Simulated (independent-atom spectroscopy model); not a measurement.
Calculated thin-foil intensities (RBEB ionisation, xraylib yields and rates) for an ideal detector. Only a fixed set of main lines is modelled (Kα, Kβ; from Sc Lℓ, Lη, Lα, Lβ1-4,6,15, Lγ1-3; from Gd Mα and Mβ, which are rough), and Siegbahn partners within 80 eV are merged at their weighted mean. Lines under 0.5 % are left out. Conditions: 80 keV beam, spectrum up to 20 keV.

Problem. Every element of the compound shows at least one peak. Which elements are present, and in what ratio?

```
energy (keV)  relative intensity
       0.525                54.4
       0.556                 9.1
       0.568                 2.7
       0.637                68.3
       0.648                21.1
       0.720                 4.1
       3.188                 3.8
       3.437                 1.2
       3.604               100.0
       3.844                43.5
       3.915                16.6
       3.980                0.78
       4.101                12.6
       4.349                 5.6
       4.600                 3.4
       4.633                 3.4
       5.146                 1.0
       5.228                85.2
       5.722                36.9
       5.723                 5.5
       5.829                 8.2
       5.893                0.78
       5.895                91.8
       6.090                14.0
       6.490                12.3
       6.604                 6.2
       6.894                 3.3
```

In this model the signal per atom, relative to the largest, is 0.544 for the peak at 0.525, 0.918 for the peak at 5.895, 1.00 for the peak at 3.604, 0.852 for the peak at 5.228.

Solution. NdMnSbO. Assignments: 0.525 O Kα1,2, 0.556 Mn Lℓ, 0.568 Mn Lη, 0.637 Mn Lα1,2, 0.648 Mn Lβ1, 0.720 Mn Lβ3,4, 3.188 Sb Lℓ, 3.437 Sb Lη, 3.604 Sb Lα1,2, 3.844 Sb Lβ1, 3.915 Sb Lβ3,4, 3.980 Sb Lβ6, 4.101 Sb Lβ2,15, 4.349 Sb Lγ1, 4.600 Sb Lγ2,3, 4.633 Nd Lℓ, 5.146 Nd Lη, 5.228 Nd Lα1,2, 5.722 Nd Lβ1, 5.723 Nd Lβ4, 5.829 Nd Lβ3, 5.893 Nd Lβ6, 5.895 Mn Kα1,2, 6.090 Nd Lβ2,15, 6.490 Mn Kβ1,3, 6.604 Nd Lγ1, 6.894 Nd Lγ2,3. Intensity over signal per atom gives O 54.4/0.544 ≈ 100, Mn 91.8/0.918 ≈ 100, Sb 100.0/1.00 ≈ 100, Nd 85.2/0.852 ≈ 100, in the ratio 1 : 1 : 1 : 1.
